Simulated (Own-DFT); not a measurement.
# An alloy series: diamond-structure SiGe

These are calculations, not measurements. The program, named Own-DFT, is a retired in-house plane-wave density functional code that no person has reviewed. Each row is one single-point run on a periodic cell that was not relaxed, without spin or spin-orbit coupling.

Settings of every run: PBE; PseudoDojo norm-conserving scalar-relativistic files; cutoff 42 hartree; 5 x 5 x 5 k mesh centred on Gamma; Fermi-Dirac smearing of 0.1 eV.

Known limits, some of them of some rows only: forces on such cells failed a check on a denser k mesh; forces on such cells moved up to 12 meV/angstrom on a denser k mesh; forces on such cells passed a denser k mesh, each cell not checked; stress not checked against mesh or cutoff.

Each cell has 16 atoms, with Ge and Si placed at random on their shared sites; x is the share of Ge. Lattice constants follow the straight line between measured values of the end members, and atoms start on the ideal sites of that lattice. Every atom was also moved at random, by a Gaussian of width 0.03 Å on each axis. u is the rms move along one axis. dE is the free energy for each Ge or Si site above the straight-line part, a + b x, of the fit below.

| x | cell | u (Å) | volume (Å³/atom) | P (GPa) | dE (meV/site) |
|---|---|---|---|---|---|
| 0.125 | Ge2Si14 | 0.0318 | 20.340 | 2.12 | 11.4 |
| 0.125 | Ge2Si14 | 0.0289 | 20.340 | 2.17 | 14.7 |
| 0.125 | Ge2Si14 | 0.0297 | 20.340 | 2.16 | 10.3 |
| 0.125 | Ge2Si14 | 0.0263 | 20.340 | 2.21 | 14.1 |
| 0.250 | Ge4Si12 | 0.0310 | 20.659 | 2.35 | 22.4 |
| 0.250 | Ge4Si12 | 0.0290 | 20.659 | 2.33 | 17.3 |
| 0.250 | Ge4Si12 | 0.0327 | 20.659 | 2.31 | 21.8 |
| 0.250 | Ge4Si12 | 0.0319 | 20.659 | 2.40 | 27.3 |
| 0.500 | Ge8Si8 | 0.0241 | 21.306 | 2.75 | 25.7 |
| 0.500 | Ge8Si8 | 0.0272 | 21.306 | 2.71 | 23.4 |
| 0.500 | Ge8Si8 | 0.0257 | 21.306 | 2.75 | 25.5 |
| 0.500 | Ge8Si8 | 0.0307 | 21.306 | 2.89 | 35.9 |
| 0.750 | Ge12Si4 | 0.0303 | 21.966 | ? | ? |
| 0.875 | Ge14Si2 | 0.0285 | 22.302 | 3.56 | 9.9 |
| 0.875 | Ge14Si2 | 0.0274 | 22.302 | 3.63 | 15.4 |
| 0.875 | Ge14Si2 | 0.0290 | 22.302 | 3.53 | 8.2 |
| 0.875 | Ge14Si2 | 0.0297 | 22.302 | 3.61 | 13.8 |

## Worked fit

Fit E = a + b x + W x (1 - x) + k (u² - 0.03²) to the rows shown. It gives W = 117 ± 16 meV/site and k = 11 ± 7 eV/Å², with a scatter of 3.7 meV/site. Part of W is bond strain that relaxing the atoms would remove. The pressures follow P = 2.00 + 1.21 x + 0.68 x² GPa, with a scatter of 0.05.

## Withheld member

Question: what pressure and dE should the cell at x = 0.750 give?

The fits give 3.3 GPa and 22 meV/site. The calculation gave 3.42 GPa and 29.2 meV/site.
